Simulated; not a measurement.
Input and command of a calculation (plane waves; scalar-relativistic PAW potentials unless the input names others):

```yaml
crystal:
  lattice:
    - [0.0, 5.7212077427, 5.7212077427]
    - [5.7212077427, 0.0, 5.7212077427]
    - [5.7212077427, 5.7212077427, 0.0]
  atoms:
    - { symbol: K, position: [0.75, 0.75, 0.75] }
    - { symbol: K, position: [0.25, 0.25, 0.25] }
    - { symbol: Sc, position: [0.0, 0.0, 0.0] }
    - { symbol: Tl, position: [0.5, 0.5, 0.5] }
    - { symbol: Br, position: [0.7700203277, 0.2299796723, 0.2299796723] }
    - { symbol: Br, position: [0.2299796723, 0.2299796723, 0.7700203277] }
    - { symbol: Br, position: [0.2299796723, 0.7700203277, 0.7700203277] }
    - { symbol: Br, position: [0.2299796723, 0.7700203277, 0.2299796723] }
    - { symbol: Br, position: [0.7700203277, 0.2299796723, 0.7700203277] }
    - { symbol: Br, position: [0.7700203277, 0.7700203277, 0.2299796723] }
basis:
  ecutwfc: 420
kpoints:
  mp_grid: { grid: [4, 4, 4] }
hamiltonian:
  xc: pbe
  dispersion: d3bj
  pseudopotentials: { kind: nc }
scf:
  occupations: { method: gaussian, width: 0.02 }
  max_iter: 80
output:
  forces: true
  eigenvalues: true
  stress: true
magnetization:
  spin_polarized: true
  spin_orbit: true
```

```bash
dft run input.yaml --threads 2 --pin off --max-ram 5120MiB --backend cpu --events-out ev --progress --plain --runs-dir out
```

Problem. What will the program do with this input?

Solution. The program refuses it, because of spin-orbit coupling on scalar files and without noncollinear: true (magnetization: not typed → {"spin_polarized": true, "spin_orbit": true}; hamiltonian.pseudopotentials: not typed → {"kind": "nc"}). Without those keys it is accepted.

Abridged log:
```
Error: 2 input errors — fix all and re-run
  1. inconsistent input (magnetization.spin_orbit, magnetization.noncollinear): true requires noncollinear: true — spin–orbit coupling acts on 2-spinor wavefunctions; set both flags
  2. inconsistent input (magnetization.spin_orbit, hamiltonian.pseudopotentials.kind): true requires a fully-relativistic hamiltonian.pseudopotentials.kind (nc_fr or paw_fr), or kind: all_electron without datasets and paw, which then solves Dirac's equation on LAPW. paw_fr resolves this project's PAW files (source: dft) by j as it reads them
```